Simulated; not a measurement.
The relaxed structure here is a generated cell of Te2Pd3: the first start was made by placing the elements on the sites of a structure type, and the end was not matched to a known phase here, so it may be hypothetical.

A relaxed structure of Te2Pd3. Space group R-3m (No. 166), AFLOW prototype A2B3_hR5_166_c_ac (C33, as in Bi2Te3). These are r2SCAN (plane waves to 500 eV, PAW, scalar-relativistic) values and carry that method's errors.

```xyz
5
Lattice="1.9756 1.1406 7.5629 -1.9756 1.1406 7.5629 0.0000 -2.2812 7.5629" Properties=species:S:1:pos:R:3 pbc="T T T"
Te     0.0000     0.0000     9.2017
Te     0.0000     0.0000    13.4869
Pd     0.0000     0.0000     0.0000
Pd     0.0000     0.0000     4.4885
Pd     0.0000     0.0000    18.2002
```

```json
{
 "volume_per_atom": "20.45 Å³",
 "density": "9.33 g/cm³",
 "band_gap": "no gap (metallic)",
 "Density of states at the Fermi level": "about 0.61 states/eV/atom (0.05 eV Fermi–Dirac broadening, 14×14×14 k-mesh)",
 "shortest_distances": "Pd–Pd 2.68 Å; Pd–Te 2.70 Å",
 "k-mesh": "14×14×14"
}
```

Band energies at high-symmetry points (eV from the Fermi level; labels of this space group; no spin-orbit coupling), from −5 eV up to 5.0 eV:

| point | energies |
|---|---|
| Γ | -4.89 -4.89 -4.19 -4.00 -4.00 -3.45 -3.45 -2.91 -2.78 -2.78 -2.68 -2.68 -1.72 -1.72 -1.51 -0.70 1.13 1.30 1.30 1.76 1.76 4.64 |
| T | -4.85 -4.61 -4.61 -4.48 -4.48 -3.56 -3.56 -3.17 -2.70 -2.70 -2.12 -2.12 -1.83 -1.83 -1.69 -1.52 0.47 0.47 2.50 2.50 3.05 4.98 |
| H2 | -4.96 -4.92 -4.17 -3.50 -3.26 -3.14 -2.78 -2.58 -2.46 -2.32 -2.17 -2.01 -1.87 -1.69 -1.11 -0.79 -0.02 0.85 2.10 3.11 |
| H0 | -4.96 -4.92 -4.17 -3.50 -3.26 -3.14 -2.78 -2.58 -2.46 -2.32 -2.17 -2.01 -1.87 -1.69 -1.11 -0.79 -0.02 0.85 2.10 3.11 |
| L | -4.96 -4.70 -4.61 -3.87 -3.35 -3.28 -2.94 -2.82 -2.52 -2.32 -2.27 -2.21 -2.19 -1.81 -1.57 -1.51 -0.27 0.37 0.38 2.60 3.88 4.94 |
| S0 | -4.95 -4.93 -4.16 -3.49 -3.24 -3.16 -2.80 -2.57 -2.47 -2.31 -2.16 -1.98 -1.89 -1.52 -1.44 -0.52 -0.25 0.92 1.98 3.41 |
| S2 | -4.95 -4.93 -4.16 -3.49 -3.24 -3.16 -2.80 -2.57 -2.47 -2.31 -2.16 -1.98 -1.89 -1.52 -1.44 -0.52 -0.25 0.92 1.98 3.41 |
| F | -4.92 -4.55 -4.37 -4.25 -3.97 -3.07 -2.55 -2.52 -2.51 -2.25 -2.21 -2.18 -1.99 -1.86 -1.70 -1.58 -0.78 -0.05 2.17 2.27 2.81 4.87 |

No spin polarisation in the result.

The run could not lose the symmetry of its start: the end is stationary, and may be a saddle point rather than a minimum.
